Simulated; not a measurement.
Pd:
```yaml
crystal:
  lattice:
    - [0.00000, 2.84196, 2.84196]
    - [2.84196, 0.00000, 2.84196]
    - [2.84196, 2.84196, 0.00000]
  atoms:
    - { symbol: Pd, position: [0.00000, 0.00000, 0.00000] }
    - { symbol: Pd, position: [0.25000, 0.25000, 0.25000] }
```

Relaxed with PBEsol. Special points in fractions of this cell's reciprocal vectors: Γ (0.000, 0.000, 0.000); X (0.500, 0.000, 0.500); U (0.625, 0.250, 0.625); K (0.375, 0.375, 0.750); L (0.500, 0.500, 0.500); W (0.500, 0.250, 0.750).

Q: List the band energies nearest the Fermi level at these points for plane-wave PAW PBEsol with spin–orbit coupling.

A: In eV from the Fermi level; about four levels below and three above (degenerate sets whole), none deeper than 8.9 eV; … stands for higher levels left out; points with the same levels are listed once.

```tsv
k	below	above
Γ	-0.15 -0.15 -0.15 -0.15	11.64 11.64 …
X	-0.15 -0.15 -0.15 -0.15	1.95 1.95 1.95 1.95
U	-1.83 -1.83 -0.08 -0.08	0.13 0.13 1.82 1.82
L	-0.31 -0.31 -0.21 -0.21	1.35 1.35 8.51 8.51
W	-1.99 -1.99 -1.97 -1.97	0.04 0.04 0.17 0.17
```

Space group Fd-3m (diamond). The start of the workflow was typed in or built on a structure type; neither database checked (COD, Materials Project) lists it. It is not the phase usual at ambient conditions (space group No. 225). The PBEsol relaxation kept the symmetry of its start. At this level the phase is mechanically unstable. No spin polarisation was allowed.

Potentials: the earlier of the program's two PAW sets. The files were generated under PBE; for other functionals the program regenerates the frozen cores, and for LDA and PBEsol the local potential too.
